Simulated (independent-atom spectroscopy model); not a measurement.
Calculated: angle-resolved photoelectron peak ratio of a uniform film on a substrate, with effective attenuation lengths from TPP-2M inelastic mean free paths (nominal band gaps) corrected for elastic scattering by the single-scattering albedo, Dirac-Hartree-Slater cross sections, magic-angle geometry in the dipole approximation. Angles are from the surface normal. Film In (7.27 g/cm³) on Si (2.33 g/cm³), photon energy 1486.7 eV, peaks In 3d5/2 (film) and Si 2s (substrate).

Attenuation lengths: 1.95 nm for the film peak in the film, 2.41 nm for the substrate peak in the film and 2.75 nm in the substrate.

Task: The model is R = R∞·[1 − exp(−d/(L_f cos θ))]/exp(−d/(L_s cos θ)), with L_f and L_s the lengths of the film and substrate peaks in the film, and R∞ = 7.421 the ratio of the two bulk signals. How thick is the film?

```
emission angle (°)  film/substrate ratio
                 0                  2.56
                10                  2.61
                20                  2.75
                30                  3.01
                40                  3.46
                45                  3.79
                50                  4.23
                55                  4.84
```

Result: d = 0.61 nm. At normal emission 1 − exp(−d/L_f) = 0.268 and exp(−d/L_s) = 0.777, which gives R ≈ 2.56.
